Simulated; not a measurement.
**Relaxation of CaY**

All numbers below come from DFT PBE, scalar-relativistic, plane waves, PAW. Settings: 420 eV cutoff, 12×12×12 k-mesh, Gaussian smearing of 0.10 eV, no spin polarisation.

What was changed in SrCa: Sr → Y on all its sites, cell and atoms relaxed.

Input:

```yaml
crystal:
  lattice:
    - [2.0280633833, 1.1709029403, 6.5847971573]
    - [-2.0280633833, 1.1709029403, 6.5847971573]
    - [0.0, -2.3418058806, 6.5847971573]
  atoms:
    - { symbol: "Y", position: [0.5, 0.5, 0.5] }
    - { symbol: Ca, position: [0.0, 0.0, 0.0] }
basis:
  ecutwfc: 420
kpoints:
  mp_grid: { grid: [12, 12, 12] }
hamiltonian:
  xc: pbe
scf:
  occupations: { method: gaussian, width: 0.1 }
output:
  forces: true
  stress: true
  eigenvalues: true
relax:
  adjacent_minimum: "off"
  f_tol: 0.01
  max_steps: 60
  cell: { stress_tol: 0.1 }
```

F is the free energy. Steps run on the plane waves of an earlier cell, but the last one, and at times one on the way, on a freshly chosen basis, so a repeated geometry can differ a little in energy.

Steps:

```csv
step,F − F(1) (eV),largest force component (eV/Å),V (Å³/atom),P (GPa)
1,0.0000,0.000,46.910,-4.48
2,-0.2693,0.000,41.143,-2.67
3,-0.3593,0.000,35.946,0.29
4,-0.3600,0.000,36.401,-0.04
5,-0.3596,0.000,36.401,-0.04
```

Relaxed structure:

```yaml
crystal:
  lattice:
    - [1.84170, 1.06331, 6.19602]
    - [-1.84170, 1.06331, 6.19602]
    - [0.00000, -2.12661, 6.19602]
  atoms:
    - { symbol: Y, position: [0.50000, 0.50000, 0.50000] }
    - { symbol: Ca, position: [0.00000, 0.00000, 0.00000] }
```

Symmetry: R-3m, No. 166, trigonal system. Conventional cell: a = 3.683 Å, b = 3.683 Å, c = 18.588 Å, α = 90.00°, β = 90.00°, γ = 120.00°. Y (site symmetry -3m) has 6 Y at 3.68 Å and 6 Ca at 3.76 Å as nearest neighbours. Around Ca (site symmetry -3m) lie 6 Ca at 3.68 Å and 6 Y at 3.76 Å.

The run converged. The run took about 70 core-seconds.